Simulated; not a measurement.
A starting guess for Al$_{2}$W:

```
CELL_PARAMETERS angstrom
      0.00000     4.12910     4.54490
      2.43460     0.00000     4.54490
      2.43460     4.12910     0.00000
ATOMIC_POSITIONS crystal
  Al 0.07906 0.42094 0.07906
  Al 0.42094 0.07906 0.42094
  Al 0.17094 0.82906 0.17094
  Al 0.82906 0.17094 0.82906
  W  0.75000 0.75000 0.75000
  W  0.50000 0.50000 0.50000
```

Task: What pressure and largest force component does plane-wave PAW r²SCAN find here?

Result: -1.0 GPa and 0.38 eV/Å.

Task: Cell and atoms are relaxed under the start's symmetry. What changes?

Result: The volume shrinks by 0.5 % and the energy changes by -14 meV/atom; space group Fddd. Structure at the end of this first relaxation, on a coarse k-mesh:
```
CELL_PARAMETERS angstrom
      0.00000     4.14316     4.44984
      2.46474     0.00000     4.44984
      2.46474     4.14316     0.00000
ATOMIC_POSITIONS crystal
  Al 0.08312 0.41688 0.08312
  Al 0.41688 0.08312 0.41688
  Al 0.16688 0.83312 0.16688
  Al 0.83312 0.16688 0.83312
  W  0.75000 0.75000 0.75000
  W  0.50000 0.50000 0.50000
```

The start of the workflow was typed in or built on a structure type; neither database checked (COD, Materials Project) lists it. Whether it is the stable phase at ambient conditions was not checked. The r²SCAN relaxation kept the symmetry of its start; whether a distortion lowers the energy is not shown. The run is not spin-polarised. Scalar-relativistic: spin–orbit coupling is off unless named, which matters more the heavier the elements.

Potentials: the earlier of the program's two PAW sets. The files were generated under PBE; for other functionals the program regenerates the frozen cores, and for LDA and PBEsol the local potential too.
